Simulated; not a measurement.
A starting guess for YPt3:

```yaml
crystal:
  lattice:
    - [-2.10662, 2.10662, 4.69238]
    - [2.10662, -2.10662, 4.69238]
    - [2.10662, 2.10662, -4.69238]
  atoms:
    - { symbol: Pt, position: [0.50000, 0.50000, 0.00000] }
    - { symbol: Pt, position: [0.75000, 0.25000, 0.50000] }
    - { symbol: Pt, position: [0.25000, 0.75000, 0.50000] }
    - { symbol: Y, position: [0.00000, 0.00000, 0.00000] }
```

**Question.** What pressure does PBE in a plane-wave PAW code find here?

**Answer.** -16.4 GPa.

**Question.** Cell and atoms are relaxed under the start's symmetry. What changes?

**Answer.** The volume shrinks by 14.3 % and the energy changes by -194 meV/atom; space group I4/mmm. Structure at the end of this first relaxation, on an 11×11×11 k-mesh:
```yaml
crystal:
  lattice:
    - [-2.05261, 2.05261, 4.23469]
    - [2.05261, -2.05261, 4.23469]
    - [2.05261, 2.05261, -4.23469]
  atoms:
    - { symbol: Pt, position: [0.50000, 0.50000, 0.00000] }
    - { symbol: Pt, position: [0.75000, 0.25000, 0.50000] }
    - { symbol: Pt, position: [0.25000, 0.75000, 0.50000] }
    - { symbol: Y, position: [0.00000, 0.00000, 0.00000] }
```

The cell is a constructed one: a structure type filled with these elements; neither database checked (COD, Materials Project) lists it. COD files the formula under space group No. 221. Its standing as an ambient phase is unchecked. Symmetry was held in the PBE relaxation; whether a distortion lowers the energy is not shown. No spin polarisation was allowed. Spin–orbit coupling is left out wherever it is not named.

Potentials: the earlier of the program's two PAW sets.
